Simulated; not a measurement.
An input:

Input:
```yaml
crystal:
  lattice:
    - [1.6106434624, -2.3329605479, 0.0]
    - [1.6106434624, 2.3329605479, 0.0]
    - [0.0, 0.0, 4.4418840041]
  atoms:
    - { symbol: Ta, position: [0.5, 0.5, 0.5] }
    - { symbol: Mo, position: [0.0, 0.0, 0.0] }
kpoints:
  mp_grid: { grid: [15, 15, 9] }
  band_path:
    path:
      - [[0.0, 0.0, 0.0], [-0.5, 0.5, 0.0], [-0.3691582311, 0.6308417689, 0.0]]  # Γ-Y-C_0
      - [[0.3691582311, 0.3691582311, 0.0], [0.0, 0.0, 0.0], [0.0, 0.0, 0.5], [0.3691582311, 0.3691582311, 0.5]]  # Σ_0-Γ-Z-A_0
      - [[-0.3691582311, 0.6308417689, 0.5], [-0.5, 0.5, 0.5], [-0.5, 0.5, 0.0]]  # E_0-T-Y
      - [[0.0, 0.0, 0.0], [0.0, 0.5, 0.0], [0.0, 0.5, 0.5], [0.0, 0.0, 0.5], [-0.5, 0.5, 0.5]]  # Γ-S-R-Z-T
    npoints: 10
hamiltonian:
  xc: r2scan
  pseudopotentials: { kind: paw }
scf:
  n_extra_bands: 8
  convergence: { dr2_threshold: 0.0000000001 }
  occupations: { method: gaussian, width: 0.1 }
checkpoint: { write: metal.run }
output:
  forces: true
  stress: true
  eigenvalues: true
  cutoff_correction: 700 eV
  dos:
    e_range: [-15.0, 12.0]
    de: 0.05
    nscf_kmesh: { grid: [23, 23, 14] }
    projected: { site_lists: { cell: [Mo, Ta] } }
```

Task: How many symmetry operations and irreducible k-points will the run report?

Result: 8 operations, 320 of 2025 k-points.

Task: With a cutoff of 500 eV, how many plane waves at Γ?

Result: 849.

It took around 70 core-seconds (rough) on shared server cores.

Space group Cmmm. The first step of the workflow began from a Materials Project structure, measured or hypothetical; the Crystallography Open Database copy checked does not list it. With Ta and Mo taken as one species the cell is a slightly distorted form of the bcc (Im-3m) lattice, so it may be an ordered model of a mixed-site phase. Its standing as an ambient phase is unchecked. The r²SCAN relaxation kept the symmetry of its start; whether a distortion lowers the energy is not shown. No spin polarisation was allowed. Spin–orbit coupling is left out wherever it is not named.

Potentials: the later of the program's two PAW sets.

The program is a plane-wave DFT code.
